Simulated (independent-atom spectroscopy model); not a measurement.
X-ray reflectivity of MoS₂ / GaAs

Simulated: specular X-ray reflectivity by Parratt recursion with Névot-Croce roughness and Henke factors; no beam divergence or background; θ is the grazing angle of incidence, not 2θ. Photon energy 8047.8 eV; layers from the top.

```tsv
layer	density (g/cm³)	thickness (nm)	roughness of its top (nm)
MoS₂	4.41	6.66	0.75
GaAs	5.32	substrate	0.82
```

```csv
θ (°),log₁₀ R
0.1,-0.02
0.15,-0.03
0.2,-0.04
0.25,-0.06
0.3,-0.16
0.35,-1.14
0.4,-1.62
0.45,-1.92
0.5,-2.12
0.55,-2.28
0.6,-2.43
0.65,-2.59
0.7,-2.75
0.75,-2.93
0.8,-3.12
0.85,-3.32
0.9,-3.51
0.95,-3.69
1,-3.85
1.05,-3.99
1.1,-4.10
1.15,-4.19
1.2,-4.29
1.25,-4.39
1.3,-4.50
1.35,-4.63
1.4,-4.78
1.45,-4.94
1.5,-5.11
1.55,-5.28
1.6,-5.44
1.65,-5.58
1.7,-5.71
1.75,-5.83
1.8,-5.93
1.85,-6.04
1.9,-6.15
1.95,-6.28
2,-6.42
2.05,-6.58
2.1,-6.74
2.15,-6.91
2.2,-7.09
2.25,-7.26
2.3,-7.42
2.35,-7.57
2.4,-7.71
2.45,-7.84
2.5,-7.97
2.55,-8.12
```

The reflectivity stays below one half from 0.35° on. Away from its ends the grid shows no minima deeper than 0.02 in log₁₀ R, and log₁₀ R is -8.1 at 2.55°.
